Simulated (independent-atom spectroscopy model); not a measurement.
**X-ray reflectivity of Ta / SiO₂**

Calculated: specular X-ray reflectivity by Parratt recursion with Névot-Croce roughness and Henke factors; no beam divergence or background; θ is the grazing angle of incidence, not 2θ. Photon energy 6930.3 eV; layers from the top.

```
layer  density (g/cm³)  thickness (nm)  roughness of its top (nm)
   Ta            15.61            3.75                       0.59
 SiO₂              2.2       substrate                       0.78
```

(θ (°), log₁₀ R): (0.100, -0.02), (0.150, -0.03), (0.200, -0.04), (0.250, -0.07), (0.300, -0.17), (0.350, -0.24), (0.400, -0.31), (0.450, -0.40), (0.500, -0.49), (0.550, -0.58), (0.600, -0.68), (0.650, -0.79), (0.700, -0.91), (0.750, -1.03), (0.800, -1.16), (0.850, -1.30), (0.900, -1.45), (0.950, -1.60), (1.000, -1.76), (1.050, -1.94), (1.100, -2.12), (1.150, -2.32), (1.200, -2.54), (1.250, -2.77), (1.300, -3.03), (1.350, -3.30), (1.400, -3.57), (1.450, -3.79), (1.500, -3.90), (1.550, -3.90), (1.600, -3.84), (1.650, -3.79), (1.700, -3.76), (1.750, -3.75), (1.800, -3.76), (1.850, -3.78), (1.900, -3.82), (1.950, -3.88), (2.000, -3.94), (2.050, -4.02)

The reflectivity stays below one half from 0.4° on. Away from its ends the grid shows 1 minimum deeper than 0.02 in log₁₀ R, and log₁₀ R is -4.0 at 2.05°.
